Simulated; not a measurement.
## How far is this Tb₄S from the hull?

Computed with an electronic-structure code, DFT PBE, scalar-relativistic, plane waves, PAW, and for the lanthanide a 4f-in-core norm-conserving potential. Settings: cutoff 690 eV, Γ-centred meshes spaced at most about 0.3 Å⁻¹, and about 0.25 Å⁻¹ or finer for metals (2π included), Gaussian smearing. No spin polarisation.

Formation energies are uncorrected and refer to the elements' standard structures at the same level.

Temperature and zero-point effects are left out. In TbS Fm-3m an odd number of valence electrons (the lanthanide is held trivalent, its 4f shell in the core) allows no gap without spin; another valence of the lanthanide, a larger cell or a magnetic state could open one. The reference form of S is held partly by dispersion forces, which this level lacks.

The competitors are the elements and 4 reference phases of this chemical system (from databases or known types: Tb2S3, Tb5S7, TbS, TbS2), relaxed at the same level; other known phases may be missing.

The candidate was reached from: random cell.

```cif
data_structure
_symmetry_space_group_name_H-M 'Pm-3m'
_symmetry_Int_Tables_number 221
_cell_length_a 5.3145
_cell_length_b 5.3145
_cell_length_c 5.3145
_cell_angle_alpha 90.000
_cell_angle_beta 90.000
_cell_angle_gamma 90.000
_cell_volume 150.10
loop_
_atom_site_label
_atom_site_type_symbol
_atom_site_symmetry_multiplicity
_atom_site_Wyckoff_symbol
_atom_site_fract_x
_atom_site_fract_y
_atom_site_fract_z
_atom_site_occupancy
Tb1 Tb 3 d 0.50000 0.00000 0.00000 1
Tb2 Tb 1 b 0.50000 0.50000 0.50000 1
S1 S 1 a 0.00000 0.00000 0.00000 1
```

Task: Where does it stand against these competitors?

Result: Not stable. Its formation energy is -0.653 eV/atom. The lowest competing mixture at this composition is this:

| phase | space group | source | share of atoms | ΔE_f (eV/atom) |
| --- | --- | --- | --- | --- |
| Tb | - | element | 0.6000 | 0.000 |
| TbS | Fm-3m (No. 225) | Materials Project | 0.4000 | -2.003 |

The mixture lies at -0.801 eV/atom, and the candidate lies 148 meV/atom above it. The candidate matches no cell in the subsets of the Crystallography Open Database and the Materials Project at hand. It is metastable at best. Whether it is a true minimum wasn't tested by phonons.

The lanthanide is trivalent by construction, without f bands, f moments or other valences. The reference runs of the other elements, and any phases without the lanthanide, used 420 eV, which shifts energies against them by under 10 meV/atom. The lanthanide's reference is the lowest of its hcp, dhcp and fcc cells.
